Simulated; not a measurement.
Input file for the program:

Input:
```yaml
crystal:
  lattice:
    - [2.5497847172, 0.0, 0.0]
    - [-1.2748923586, 2.2081783393, 0.0]
    - [0.0, 0.0, 4.8630581111]
  atoms:
    - { symbol: Zn, position: [0.3333333333, 0.6666666667, 0.75] }
    - { symbol: Zn, position: [0.6666666667, 0.3333333333, 0.25] }
kpoints:
  mp_grid: { grid: [18, 18, 9] }
  band_path:
    path:
      - [[0.0, 0.0, 0.0], [0.5, 0.0, 0.0], [0.3333333333, 0.3333333333, 0.0], [0.0, 0.0, 0.0], [0.0, 0.0, 0.5], [0.5, 0.0, 0.5], [0.3333333333, 0.3333333333, 0.5], [0.0, 0.0, 0.5]]  # Γ-M-K-Γ-A-L-H-A
      - [[0.5, 0.0, 0.5], [0.5, 0.0, 0.0]]  # L-M
      - [[0.3333333333, 0.3333333333, 0.5], [0.3333333333, 0.3333333333, 0.0]]  # H-K
    npoints: 12
basis: { xc_grid: 2 }
hamiltonian:
  xc: lda
  pseudopotentials: { kind: paw }
scf:
  n_extra_bands: 8
  convergence: { dr2_threshold: 0.0000000001 }
  occupations: { method: gaussian, width: 0.1 }
checkpoint: { write: metal.run }
output:
  forces: true
  stress: true
  eigenvalues: true
  cutoff_correction: 700 eV
  dos:
    e_range: [-15.0, 12.0]
    de: 0.05
    nscf_kmesh: { grid: [28, 28, 13] }
    projected: { site_lists: { cell: [Zn] } }
```

Output (shortened):

```
Pseudopotential: Zn, paw, valence charge 12
Functional definition: SPW92
Crystal: 2 atoms, lattice volume = 27.381 Å³
Basis set: ecut = 420 eV, 527 PW (Γ), exchange–correlation on 36×36×72 points (8 copies of the dense FFT grid, shifted against one another)
Bands: 20, of which v1, the nominal top of the filled ones, is band 12 counted from 1 (11 counted from 0)
Symmetry: 24 space group operations
Space group: P63/mmc (ITA 194), of the structure as read, at distance tolerance 3.0e-5 Å
k-points: 185 of 2916
SCF iter   1: F=—  HF=-6492.521201 eV  |F-HF|=—  |Δ(HF+E_count)|=         —  Δρ=6.25e-3  dr2=3.92e-3  ethr=1.77e-3  ⟨swp⟩=5.0  Hψ=17057  notcnv=0  defer=13
preconditioner: auto → none
SCF iter   2: F=—  HF=-6492.520918 eV  |F-HF|=—  |Δ(HF+E_count)|=   2.83e-4  Δρ=2.14e-3  dr2=1.00e-3  ethr=1.63e-5  ⟨swp⟩=2.0  Hψ=7574  notcnv=0  defer=79
SCF iter   3: F=—  HF=-6492.520441 eV  |F-HF|=—  |Δ(HF+E_count)|=   4.77e-4  Δρ=1.40e-3  dr2=1.85e-4  ethr=4.17e-6  ⟨swp⟩=2.0  Hψ=5268  notcnv=0  defer=79
SCF iter   4: F=—  HF=-6492.520442 eV  |F-HF|=—  |Δ(HF+E_count)|=   8.20e-7  Δρ=1.90e-4  dr2=3.32e-6  ethr=7.73e-7  ⟨swp⟩=1.0  Hψ=3259  notcnv=0  defer=79
SCF iter   5: F=—  HF=-6492.520442 eV  |F-HF|=—  |Δ(HF+E_count)|=   3.07e-7  Δρ=1.54e-5  dr2=2.10e-8  ethr=1.38e-8  ⟨swp⟩=1.1  Hψ=3483  notcnv=0  defer=79
SCF iter   6: F=—  HF=-6492.520442 eV  |F-HF|=—  |Δ(HF+E_count)|=   7.46e-8  Δρ=7.73e-7  dr2=5.32e-11  ethr=1.00e-12  ⟨swp⟩=7.0  Hψ=18790  notcnv=0
SCF iter   7: F=-6492.520442 eV  HF=-6492.520442 eV  |F-HF|=4.55e-12  |Δ(HF+E_count)|=  8.37e-11  Δρ=1.24e-7  dr2=1.59e-12  ethr=1.00e-12  ⟨swp⟩=4.4  Hψ=11687  notcnv=0
SCF 1 converged in 7 iterations: F = -6492.520442 eV  dr2 = 1.59e-12
NSCF: frozen V_eff on 111 k-points
NSCF: frozen V_eff on 560 k-points
SCF converged after 7 iterations
Free energy (F): -6492.520442 eV
Harris-Foulkes:  -6492.520442 eV  (|F-HF|=4.55e-12)
Internal energy: -6492.519872 eV  (E = F + TS)
E sigma→0 (E₀):  -6492.520157 eV
Entropy (-TS):   -0.000570 eV (-0.285 meV/atom)
Estimated correction to a cutoff of 700 eV: -0.003367 eV
Fermi energy:    12.343851 eV
--- Per-component energies (eV) ---
  E_band       = 118.995234
  E_kinetic    = 265.288817
  E_local      = -2950.071052  (includes V_loc(G=0)·N_el)
  E_nonlocal   = 1225.171349
  E_hartree    = 1236.023138
  E_xc         = -273.912836
  E_vxc        = -110.566757  (∫ρ·V_xc dr)
  E_paw        = -3504.632743  (= ΣΔE_a)
  E_vpaw       = -782.872690  (= ΣTr[D̂ρ^β])
  E_aug_tail   = -0.000786  (compensation charges beyond the density's cutoff)
  E_ewald      = -2493.500042
  E_core_change = 3.114283  (= ΣΔE_core)
  E_smearing   = -0.000570  (= −TS)
  E_closure    =  0.000000  (closes the sum)
  Σ components = -6492.520442   (vs F -6492.520442, Δ=0.00e0)
  [band-id]    e_kinetic+e_local+e_nonlocal+2·e_hartree+e_vxc+e_vpaw+e_augmentation_tail = 118.995158   (vs E_band 118.995234, Δ=-7.57e-5)
--- Forces (eV/Å), atoms counted from 1 ---
  atom   1  Zn     0.00000000     0.00000000     0.00000000
  atom   2  Zn     0.00000000     0.00000000     0.00000000
  max |Σ_I F_I| component: 5.55e-17 eV/Å
--- Stress (GPa, compression-positive) ---
       -0.000005       0.000000       0.000000
        0.000000      -0.000005       0.000000
        0.000000       0.000000      -0.001119
  P = ⅓ Tr σ = -0.0004 GPa (-0.004 kbar)
--- Band table (eV; the first three rows and the last of 185) ---
  k-point 0: bands = ["1.0086", "3.0601", "3.9491", "4.2655", "4.2655", "4.3197", "4.3197", "4.7767", "4.7767", "5.0000", "5.0000", "8.0220", "8.9786", "25.7479", "29.7661", "31.5067", "31.5067", "32.4857", "33.1140", "33.1140"]
  k-point 1: bands = ["1.0854", "3.0452", "3.9514", "4.2650", "4.2650", "4.3164", "4.3164", "4.7856", "4.7856", "4.9950", "4.9950", "7.0496", "10.1253", "24.4602", "31.1036", "31.5850", "31.5850", "32.5598", "33.1458", "33.1458"]
  k-point 2: bands = ["1.3111", "2.9878", "3.9634", "4.2645", "4.2645", "4.3073", "4.3073", "4.8103", "4.8103", "4.9801", "4.9801", "5.9135", "11.7957", "22.2428", "31.8151", "31.8151", "32.4055", "33.2183", "33.2183", "33.6213"]
  k-point 184: bands = ["3.9700", "3.9700", "4.0410", "4.0922", "4.2693", "4.2693", "4.4816", "4.5258", "4.9710", "4.9710", "13.3269", "13.3269", "13.9172", "14.6280", "15.0617", "15.0617", "24.5685", "24.5685", "26.3869", "28.2946"]
```

Cost: very roughly 22 core-seconds on shared cores.

Space group P6_3/mmc (hcp (Mg type)). Symmetry was held in the LDA relaxation.

Potentials: the later of the program's two PAW sets.

The program is a plane-wave DFT code.
